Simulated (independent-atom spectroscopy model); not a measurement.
## X-ray reflectivity of CuO / SrTiO₃

Calculated: specular X-ray reflectivity by Parratt recursion with Névot-Croce roughness and Henke factors; no beam divergence or background; θ is the grazing angle of incidence, not 2θ. Photon energy 17479.3 eV; layers from the top.

```
 layer  density (g/cm³)  thickness (nm)  roughness of its top (nm)
   CuO             5.98            16.5                       0.45
SrTiO₃             5.12       substrate                       0.33
```

(θ (°), log₁₀ R): (0.080, -0.02), (0.110, -0.03), (0.140, -0.06), (0.170, -0.51), (0.200, -1.47), (0.230, -1.51), (0.260, -1.84), (0.290, -2.35), (0.320, -2.35), (0.350, -2.43), (0.380, -2.81), (0.410, -3.07), (0.440, -2.98), (0.470, -3.09), (0.500, -3.46), (0.530, -3.62), (0.560, -3.50), (0.590, -3.61), (0.620, -3.99), (0.650, -4.10), (0.680, -3.96), (0.710, -4.07), (0.740, -4.45), (0.770, -4.56), (0.800, -4.39), (0.830, -4.49), (0.860, -4.88), (0.890, -5.00), (0.920, -4.80), (0.950, -4.89), (0.980, -5.29), (1.010, -5.45), (1.040, -5.21), (1.070, -5.27), (1.100, -5.70), (1.130, -5.91), (1.160, -5.62), (1.190, -5.65), (1.220, -6.09), (1.250, -6.39), (1.280, -6.03), (1.310, -6.04), (1.340, -6.47), (1.370, -6.91), (1.400, -6.46), (1.430, -6.42), (1.460, -6.85), (1.490, -7.47), (1.520, -6.90), (1.550, -6.81)

The reflectivity stays below one half from 0.17° on. Away from its ends the grid shows 10 minima deeper than 0.02 in log₁₀ R, and log₁₀ R is -6.8 at 1.55°.
